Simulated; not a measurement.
**Two-dimensional Hf$_{2}$NO$_{2}$, first-principles data**

Hf₂NO₂:
```
CELL_PARAMETERS angstrom
      3.20710     0.00000     0.00000
     -1.60355     2.77743     0.00000
      0.00000     0.00000    36.00000
ATOMIC_POSITIONS crystal
  O  0.33333 0.66667 0.43598
  Hf 0.66667 0.33333 0.46300
  N  0.00000 0.00000 0.50000
  Hf 0.33333 0.66667 0.53700
  O  0.66667 0.33333 0.56402
```
The layer is periodic in x and y and isolated along z.

Method: r²SCAN+D4 (plane waves, PAW). Lattice and atoms are relaxed at this level; other levels are named.

### Structure

| Property | Value |
|---|---|
| In-plane lattice | a = 3.207 Å |
| Distance between the outermost nuclei | 4.61 Å |

### Electronic structure

| Property | Value |
|---|---|
| Electronic character | metallic |
| Work function | 4.39 eV |
| Gap with spin–orbit coupling | none |

Space group P-3m1 (M2XT2 MXene (fcc sites)-type). The layer was typed in or built on a layer type; whether it exists free-standing was not checked. Symmetry was held in the r²SCAN+D4 relaxation; whether a distortion lowers the energy is not shown. The workflow began spin-polarised and lost its moments. Scalar-relativistic: spin–orbit coupling is off unless named, which matters more the heavier the elements.

Potentials: the later of the program's two PAW sets.
